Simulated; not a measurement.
Pa3Pt (antiAuCu3 structure)

Computed with an electronic-structure code (plane waves, PAW, 420 eV cutoff): PBEsol, scalar-relativistic, collinear spin, 8×8×8 k-mesh, Gaussian smearing of 0.05 eV; PAW files: the program's generated set soft_2.

```xyz
4
Lattice="4.4402 0.0000 0.0000 0.0000 4.4402 0.0000 0.0000 0.0000 4.4402" Properties=species:S:1:pos:R:3 pbc="T T T"
Pa    0.0000    2.2201    2.2201
Pa    2.2201    2.2201    0.0000
Pa    2.2201    0.0000    2.2201
Pt    0.0000    0.0000    0.0000
```

The structure was built from a prototype; whether the compound forms in it isn't claimed.

Magnetic state: non-magnetic, site spin moments none.

Path: Γ–X–M–Γ–R–X | R–M, with Γ = (0.000, 0.000, 0.000), X = (0.000, 0.500, 0.000), M = (0.500, 0.500, 0.000), R = (0.500, 0.500, 0.500) in reciprocal vectors of the calculation's cell.

Problem. Is it a metal or an insulator, and if it has a gap, where are the band edges on this path?

Solution. A metal: bands cross the Fermi level.

Levels between -5 and 3 eV from the Fermi level at the path's named points (both spins alike):
```tsv
point	below E_F (eV)	above E_F (eV)
Γ	-4.58 -4.58 -4.58 -4.49 -0.74 -0.74 -0.74 -0.44	0.38 0.38 0.38 0.79 0.79 0.84 0.84 0.84 0.95 0.95 0.95 1.79 1.79 1.79 2.00 2.00 2.00 2.26 2.26 2.48 2.48 2.48
X	-4.28 -4.27 -3.66 -3.44 -3.19 -3.19 -3.06 -2.08 -2.04 -0.68 -0.68 -0.04	0.49 0.51 0.51 0.63 0.63 0.63 1.04 1.20 1.23 1.23 1.39 1.57 1.57 1.96 2.11 2.11 2.18 2.18 2.18 2.25
M	-4.22 -3.92 -3.20 -3.20 -3.05 -3.03 -2.17 -1.38 -1.38 -0.65 -0.65 -0.65	0.11 0.11 0.43 0.51 0.75 0.79 0.90 0.90 0.95 1.44 1.44 1.59 2.08 2.08 2.08 2.25 2.33 2.40 2.40 2.55 2.65
R	-4.44 -4.44 -4.44 -3.25 -3.25 -1.07 -1.07 -1.07 -0.61 -0.34 -0.34 -0.34	0.46 0.46 0.46 0.68 0.68 1.31 1.31 1.31 1.72 1.72 1.72 1.86 1.86 1.86 2.45 2.45 2.61 2.61 2.61 2.98
```

The calculation's cell holds 57 valence electrons, an odd number. Without magnetic order each band takes two, so one stays part-filled and the crystal must be a metal. (Only strong correlation, outside this picture, could make a Mott insulator of it.)

Spin–orbit coupling, which matters for such heavy elements, is left out. The starting moments died out; a magnetic state reached from other starts isn't excluded.

Cost: the run behind this (4 atoms in its input, 2 SCF iterations) took 26 s (wall time) on 4 threads (processor not recorded). The program was a development build.
